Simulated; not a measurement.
Relaxed Mg2Si (antifluorite type, space group Fm-3m):

```
CELL_PARAMETERS angstrom
      0.00000     3.18221     3.18221
      3.18221     0.00000     3.18221
      3.18221     3.18221     0.00000
ATOMIC_POSITIONS crystal
  Si 0.00000 0.00000 0.00000
  Mg 0.25000 0.25000 0.25000
  Mg 0.75000 0.75000 0.75000
```

Method: PBE (plane waves to 420 eV, PAW, scalar-relativistic). k mesh 7×7×7 (Γ-centred), Fermi-Dirac smearing 0.05 eV. Mg2Si was relaxed with its symmetry unable to fall. The PAW data are the program's earlier set.

One atom of the cell was then moved (with its periodic images), all else fixed, and the forces (eV/Å) came out as:

```
atom      Fx      Fy      Fz
----  ------  ------  ------
Si1   -1.104   0.000   1.104
Mg2    0.552  -0.344  -0.552
Mg3    0.552   0.344  -0.552
```

**Question.** Which atom was moved, and by which vector (Å)?

**Answer.** Si1, by (0.20, 0.00, -0.20), 0.29 Å in all.

(A displaced cell: forces are minus the slopes of the energy, force constants its curvatures, and phonons follow from these.)
